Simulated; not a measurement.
Values for one crystal, relaxed and computed with an electronic-structure code at the PBEsol level (PAW); other levels are named.

- Volume per atom: 19.34 Å³
- Electronic character: metallic (no gap)
- Young's modulus: 87.2 GPa
- Density of states at the Fermi level: 0.72 states/eV per atom (mean over ±0.08 eV)
- Highest zone-centre frequency: 169 cm⁻¹
- Bulk modulus (Birch–Murnaghan fit): 924 kbar
- Hill bulk and shear moduli: 91.9 and 32.5 GPa

**Question.** Pick the material that matches.
A) AgW, L1₀ or tetragonal B2
B) ScAg, CsCl type
C) FeCo, CsCl type
D) AlRh, CsCl type

**Answer.** B, ScAg, CsCl type

Space group Pm-3m (CsCl type). A made-up cell: these elements were put on the sites of a structure type; the Crystallography Open Database files this formula in space group No. 221, but the cells were not matched. Its standing as an ambient phase is unchecked. The PBEsol relaxation kept the symmetry of its start; of distortions, only those at the zone centre were tested. The run is not spin-polarised. As this level gives no gap, shear constants depend on the k-mesh and smearing (Fermi–Dirac, 0.1 eV here). As this level gives no gap, phonon frequencies hold no LO–TO term and depend on the k-mesh and smearing (Fermi–Dirac, 0.1 eV here). Spin–orbit coupling is left out wherever it is not named.

Potentials: the earlier of the program's two PAW sets. The files were generated under PBE; for other functionals the program regenerates the frozen cores, and for LDA and PBEsol the local potential too.
